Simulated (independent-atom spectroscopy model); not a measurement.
# Electron backscattering and penetration of CdPd

Material: CdPd, density 10.917 g/cm³ (from a cell in the Crystallography Open Database). Simulated by single-scattering Monte Carlo in a thick homogeneous target (6000 tracks per energy, so values carry statistical noise): Dirac partial-wave elastic cross sections of free atoms and continuous slowing down by the Joy-Luo formula, without straggling or secondary electrons. Tracks are followed down to 3 % of the beam energy or 100 eV, whichever is larger.

Beam tilt 0° from the normal.

```
beam (keV)  backscatter coefficient  mean exit energy / beam energy  depth holding 99 % of tracks (nm)  median deposition depth (nm)  radius holding 90 % of exits (nm)
         7                     0.39                            0.73                                170                            49                                 87
        20                     0.38                            0.74                                870                           260                                460
        30                     0.39                            0.74                               1700                           500                                910
```

Run: 2.0 s of CPU time on 1 thread of Intel(R) Xeon(R) Processor @ 2.60GHz (shared host), peak memory 0.87 GiB.
